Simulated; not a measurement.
Crystals of one structure type (CsCl type), relaxed and computed with an electronic-structure code at the PBE level (PAW).

```
crystal  a (Å)  ΔH_f (eV/atom)  B₀ by P(V) fit (GPa)
-------  -----  --------------  --------------------
TeMo     3.336            0.35                   155
TePd     3.449           -0.11                   102
HfTe     3.542           -0.52                   107
TaTe     3.419            0.21                   145
TeW      3.339            0.79                   174
TePt     3.442            0.17                   126
```

Constructed cells (a structure type filled with these elements, in neither database checked): TePd, CsCl type; HfTe, CsCl type; TeW, CsCl type. Typed or built starts, not in the databases checked: TeMo, CsCl type; TaTe, CsCl type; TePt, CsCl type. All cells were relaxed under the symmetry of their starts (and spin orders); stability against distortions was not tested throughout. Named crystals with no word on spin ran without spin polarisation. Spin–orbit coupling is left out wherever it is not named.

Potentials: the earlier of the program's two PAW sets.

Formation energies count from the lowest solids of the elements computed at the same level, not from gases.
